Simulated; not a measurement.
Relaxed-ion elastic tensor of CaF2 in space group Pnma (No. 62; Ca on 4c, F on 4c, F on 4c) in GPa (Voigt order), PBEsol (plane waves, PAW); density 3.55 g/cm³, 12.19 Å³ per atom.

|  | 1 | 2 | 3 | 4 | 5 | 6 |
|---|---|---|---|---|---|---|
| 1 | 146 | 45.5 | 55.6 | 0.0 | 0.0 | 0.0 |
| 2 | 45.5 | 117 | 46.8 | 0.0 | 0.0 | 0.0 |
| 3 | 55.6 | 46.8 | 142 | 0.0 | 0.0 | 0.0 |
| 4 | 0.0 | 0.0 | 0.0 | 12.8 | 0.0 | 0.0 |
| 5 | 0.0 | 0.0 | 0.0 | 0.0 | 33.7 | 0.0 |
| 6 | 0.0 | 0.0 | 0.0 | 0.0 | 0.0 | 46.0 |

**Question.** Is the crystal mechanically stable?

**Answer.** Yes: the smallest eigenvalue of C is 12.8 GPa.

**Question.** Work out the Voigt, Reuss and Hill averages.

**Answer.** K_V = 77.9, K_R = 76.8, K_H = 77.4; G_V = 35.7, G_R = 28.4, G_H = 32.0 GPa.

**Question.** Give Young's modulus, Poisson's ratio, Pugh's ratio and the universal anisotropy index.

**Answer.** E = 9KG/(3K + G) = 84.4 GPa; ν = 0.32; K/G = 2.42 (ductile by the Pugh limit of 1.75); A_U = 5G_V/G_R + K_V/K_R − 6 = 1.31.

**Question.** Estimate the sound speeds and the Debye temperature.

**Answer.** v_l = √((K + 4G/3)/ρ) = 5820 m/s, v_t = √(G/ρ) = 3010 m/s, mean 3360 m/s; Θ = (h/k)(3n/4πV)^(1/3) v_m = 435 K.

**Question.** How much does each axis shrink under pressure?

**Answer.** Linear compressibilities β_i = Σ_j S_ij (j = 1 to 3): x 3.7, y 5.6, z 3.8 per TPa.

The first step of the workflow began from a Materials Project structure, measured or hypothetical; the Crystallography Open Database copy checked does not list it. It is not the phase usual at ambient conditions (space group No. 225). The PBEsol relaxation kept the symmetry of its start; of distortions, only those at the zone centre were tested.

Potentials: the earlier of the program's two PAW sets. The files were generated under PBE; for other functionals the program regenerates the frozen cores, and for LDA and PBEsol the local potential too.
